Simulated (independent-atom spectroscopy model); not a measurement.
Simulated: angle-resolved photoelectron peak ratio of a uniform film on a substrate, with effective attenuation lengths from TPP-2M inelastic mean free paths (nominal band gaps) corrected for elastic scattering by the single-scattering albedo, Dirac-Hartree-Slater cross sections, magic-angle geometry in the dipole approximation. Angles are from the surface normal. Film Sc (2.98 g/cm³) on Si (2.33 g/cm³), photon energy 9251.7 eV, peaks Sc 1s (film) and Si 1s (substrate).

Attenuation lengths: 8.64 nm for the film peak in the film, 12.8 nm for the substrate peak in the film and 12.1 nm in the substrate.

Q: The model is R = R∞·[1 − exp(−d/(L_f cos θ))]/exp(−d/(L_s cos θ)), with L_f and L_s the lengths of the film and substrate peaks in the film, and R∞ = 2.617 the ratio of the two bulk signals. How thick is the film?

```csv
emission angle (°),film/substrate ratio
0,0.116
10,0.118
20,0.123
30,0.134
40,0.152
45,0.165
50,0.181
55,0.203
```

A: d = 0.38 nm. At normal emission 1 − exp(−d/L_f) = 0.0430 and exp(−d/L_s) = 0.971, which gives R ≈ 0.116.
